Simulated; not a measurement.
ZrN:
Space group Fm-3m (No. 225); a = 4.5863 Å, b = 4.5863 Å, c = 4.5863 Å, α = 90.00°, β = 90.00°, γ = 90.00°

```json
[
 {"atom": "Zr", "site": "4b", "symmetry": "m-3m", "x": "0.5000", "y": "0.5000", "z": "0.5000"},
 {"atom": "N", "site": "4a", "symmetry": "m-3m", "x": "0.0000", "y": "0.0000", "z": "0.0000"}
]
```
(The calculation used a cell of 2 atoms; values per cell refer to that cell.)

Relaxed with r²SCAN.

Problem. Decompose the optical modes at the zone centre into irreducible representations, and say which are infrared and Raman allowed.

Solution. Point group m-3m: Γ_opt = T1u. Infrared: T1u. Raman: none.

Problem. Assign frequencies (DFPT, r²SCAN in a plane-wave PAW code).

Solution. T1u 486 cm⁻¹.

The cell was relaxed with r²SCAN under the symmetry of its start. No spin polarisation was allowed. With an odd number of electrons in the cell and no spin polarisation, the count alone makes it a metal. As this level gives no gap, phonon frequencies hold no LO–TO term and depend on the k-mesh and smearing (Fermi–Dirac, 0.1 eV here).

Potentials: the earlier of the program's two PAW sets. The files were generated under PBE; for other functionals the program regenerates the frozen cores, and for LDA and PBEsol the local potential too.
